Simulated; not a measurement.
# Does relaxation matter for the field gradients of CdSe with Sr replacing Cd?

Start: a supercell of CdSe (wurtzite type, P6_3mc) built from an entry of the Crystallography Open Database (COD) (the entry's cell lengths or inner coordinates differ somewhat from later room-temperature determinations), with all atoms left at the host's positions.

```
CELL_PARAMETERS angstrom
8.60000 0.00000 0.00000
-4.30000 7.44782 0.00000
0.00000 0.00000 14.04000
ATOMIC_POSITIONS crystal
Sr 0.16667 0.33333 0.00000
Cd 0.16667 0.33333 0.50000
Cd 0.16667 0.83333 0.00000
Cd 0.16667 0.83333 0.50000
Cd 0.66667 0.33333 0.00000
Cd 0.66667 0.33333 0.50000
Cd 0.66667 0.83333 0.00000
Cd 0.66667 0.83333 0.50000
Cd 0.33333 0.16667 0.25000
Cd 0.33333 0.16667 0.75000
Cd 0.33333 0.66667 0.25000
Cd 0.33333 0.66667 0.75000
Cd 0.83333 0.16667 0.25000
Cd 0.83333 0.16667 0.75000
Cd 0.83333 0.66667 0.25000
Cd 0.83333 0.66667 0.75000
Se 0.16667 0.33333 0.19250
Se 0.16667 0.33333 0.69250
Se 0.16667 0.83333 0.19250
Se 0.16667 0.83333 0.69250
Se 0.66667 0.33333 0.19250
Se 0.66667 0.33333 0.69250
Se 0.66667 0.83333 0.19250
Se 0.66667 0.83333 0.69250
Se 0.33333 0.16667 0.44250
Se 0.33333 0.16667 0.94250
Se 0.33333 0.66667 0.44250
Se 0.33333 0.66667 0.94250
Se 0.83333 0.16667 0.44250
Se 0.83333 0.16667 0.94250
Se 0.83333 0.66667 0.44250
Se 0.83333 0.66667 0.94250
```

Sites (sets of like atoms) are named by element and the number of their first atom in this list.

All values are calculated (DFT, PBE, plane waves and PAW, scalar-relativistic, 420 eV cutoff, Γ-centred 3×3×2 k-points, Fermi–Dirac smearing 0.01 eV), not measured.

The largest force at the start is 2.3 eV/Å. Relaxing the ions at fixed cell moves them by 0.562 Å at most (atom 17, Se) and 0.167 Å rms.

| site | atom | moved (Å) | first shell before | first shell after | V_zz before (10²¹ V/m²) | η before |
| --- | --- | --- | --- | --- | --- | --- |
| Sr | 1 | 0.386 | 4 Se at 2.61–2.70 Å | 4 Se at 2.88 Å | 2.33 | 0.00 |
| Cd3 | 3 | 0.093 | 4 Se at 2.61–2.70 Å | 4 Se at 2.59–2.66 Å | 3.16 | 0.22 |
| Cd4 | 4 | 0.093 | 4 Se at 2.61–2.70 Å | 4 Se at 2.61–2.62 Å | 2.95 | 0.00 |
| Cd9 | 9 | 0.172 | 4 Se at 2.61–2.70 Å | 4 Se at 2.62–2.63 Å | 2.75 | 0.00 |
| Cd15 | 15 | 0.067 | 4 Se at 2.61–2.70 Å | 4 Se at 2.64 Å | 2.89 | 0.00 |
| Cd16 | 16 | 0.161 | 4 Se at 2.61–2.70 Å | 4 Se at 2.61–2.63 Å | 3.14 | 0.00 |
| Se17 | 17 | 0.562 | 3 Cd at 2.61 Å, 1 Sr at 2.70 Å | 3 Cd at 2.63 Å, 1 Sr at 2.88 Å | -18.88 | 0.00 |
| Se19 | 19 | 0.106 | 4 Cd at 2.61–2.70 Å | 4 Cd at 2.63–2.66 Å | -1.71 | 0.17 |
| Se20 | 20 | 0.056 | 4 Cd at 2.61–2.70 Å | 4 Cd at 2.61–2.63 Å | -1.57 | 0.12 |
| Se25 | 25 | 0.077 | 4 Cd at 2.61–2.70 Å | 4 Cd at 2.62 Å | -1.46 | 0.04 |
| Se26 | 26 | 0.182 | 3 Cd at 2.61–2.70 Å, 1 Sr at 2.61 Å | 3 Cd at 2.59–2.62 Å, 1 Sr at 2.88 Å | -19.86 | 0.09 |
| Se31 | 31 | 0.132 | 4 Cd at 2.61–2.70 Å | 4 Cd at 2.62–2.64 Å | -1.34 | 0.00 |
| Se32 | 32 | 0.071 | 4 Cd at 2.61–2.70 Å | 4 Cd at 2.61–2.64 Å | -1.60 | 0.00 |

(1) What are V_zz and η after the relaxation?

## Answers

(1) 

| site | atom | V_zz after | η after | change of V_zz |
| --- | --- | --- | --- | --- |
| Sr | 1 | -5.79 | 0.00 | -8.12 |
| Cd3 | 3 | 3.84 | 0.09 | +0.68 |
| Cd4 | 4 | 1.08 | 0.84 | – |
| Cd9 | 9 | -3.01 | 0.64 | -5.76 |
| Cd15 | 15 | 0.82 | 0.00 | -2.07 |
| Cd16 | 16 | -2.22 | 0.00 | -5.36 |
| Se17 | 17 | -22.0 | 0.00 | -3.09 |
| Se19 | 19 | 1.76 | 0.32 | – |
| Se20 | 20 | -1.35 | 0.18 | +0.22 |
| Se25 | 25 | -2.78 | 0.08 | -1.32 |
| Se26 | 26 | -17.22 | 0.01 | +2.64 |
| Se31 | 31 | 1.87 | 0.00 | +3.21 |
| Se32 | 32 | -0.25 | 0.00 | +1.35 |

The largest change of V_zz along a kept axis is on Sr, from 2.33 to -5.79. In per cent, |V_zz| changes by -72 to +21 on Cd, -84 to +90 on Se (all sites that start above 0.5, bar those whose gradient vanishes or changes sign or whose main axis turns by over 40°). Where |V_zz| stays above 0.1 and the axes keep their order, η moves most on Cd9, from 0.00 to 0.64. On Cd3, Se20, Se25 V_xx and V_yy change places (or their axes turn by over 50°), so the two values of η hide a larger change. V_zz changes sign on Cd16 (same axis), Cd9 (axis turned by 36°), Sr (same axis), Se31 (same axis). On Cd4, Se19 the largest principal value lies along another axis in the second run, so the two V_zz can't be compared directly. The table leaves out 3 of the 16 sites, with |V_zz| up to 3.31; their tensors move by 1.95 at most along any direction. The statements above cover all sites. The host's own positions weren't relaxed first, so part of the change far from the defect can be the host's relaxation.

The defect repeats with the cell of 32 atoms, so it feels its images: sites between two images don't show the values beside a lone defect, and zeros or small values of η there can come from the images' arrangement. Cd and Se carry a gradient in the pure host already, so the values there aren't the defect's effect alone. Without spin–orbit coupling (the program notes it for Cd and Sr) the gradients can shift by some per cent, and by up to a factor of two as the program warns.
Before: The neighbours have not yet relaxed around the defect (largest force 2.3 eV/Å), and relaxing can change the values around it severalfold.
After: The relaxation keeps the site symmetry 3m of the start, so the impurity can move only along its axis; a start off the site could end lower. With a gap of 0.8 eV on this mesh, small gradients can still move by 0.1 × 10²¹ V/m² or more as the k-mesh gets denser.

Run times: of two timed runs behind this (inputs of 32 atoms), the shorter took 90 s of wall time and the longer 7.9 min, on 4 threads of Arm Neoverse V2. Launch command: `dft run input.yaml --threads 4 --pin off --max-ram 8192MiB --backend cpu --events-out ev --progress --plain --runs-dir out`. The machines were shared, and the program was a development build.
